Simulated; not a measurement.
Relaxed-ion elastic tensor of ZrMo (rock salt, Fm-3m) in GPa (Voigt order), the unnamed program at the PBEsol level (PAW); density 7.80 g/cm³, 19.92 Å³ per atom.

```
 281  45.4  45.4   0.0   0.0   0.0
45.4   281  45.4   0.0   0.0   0.0
45.4  45.4   281   0.0   0.0   0.0
 0.0   0.0   0.0  -109   0.0   0.0
 0.0   0.0   0.0   0.0  -109   0.0
 0.0   0.0   0.0   0.0   0.0  -109
```

Task: Is the crystal mechanically stable?

Result: No: the smallest eigenvalue of C is -109 GPa.

The start of the workflow was typed in or built on a structure type; neither database checked (COD, Materials Project) lists it. Its standing as an ambient phase is unchecked. The PBEsol relaxation kept the symmetry of its start. At this level the phase is mechanically unstable. The run is not spin-polarised. Its formation energy is positive at this level, so the cell may be metastable or incomplete. As this level gives no gap, shear constants depend on the k-mesh and smearing (Fermi–Dirac, 0.1 eV here).

Potentials: the earlier of the program's two PAW sets. The files were generated under PBE; for other functionals the program regenerates the frozen cores, and for LDA and PBEsol the local potential too.
